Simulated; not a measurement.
Lu$_{3}$InN (anti-perovskite, space group No. 221), PBEsol (plane waves, PAW), all energies at zero smearing, with the estimated change up to a 700 eV cutoff added, with one set of potentials and settings (totals compare only within such a set). Cell of 5 atoms (1 In, 3 Lu, 1 N): -49743.725 eV.

```json
[
 {"element": "In", "reference phase": "I4/mmm, 1 atoms in the cell", "E (eV/atom)": "-5525.4106"},
 {"element": "Lu", "reference phase": "P6_3/mmc, 2 atoms in the cell", "E (eV/atom)": "-14611.4863"},
 {"element": "N", "reference phase": "P2_13, 8 atoms in the cell", "E (eV/atom)": "-378.4882"}
]
```

Formation energy per atom, worked out: (-49743.725 − 1×(-5525.4106) − 3×(-14611.4863) − 1×(-378.4882))/5 = -1.074 eV/atom (-104 kJ per mol of atoms), at 0 K, without zero-point energy or fitted corrections.

Space group Pm-3m (anti-perovskite). The workflow started from an entry of the Crystallography Open Database (COD). Its standing as an ambient phase is unchecked. The cell was relaxed with PBEsol under the symmetry of its start; its stability against distortions is not shown here. The references are the lowest solids computed at this level, not always the standard phases (solids in place of the gases). Spin–orbit coupling is left out wherever it is not named.

Potentials: the later of the program's two PAW sets.
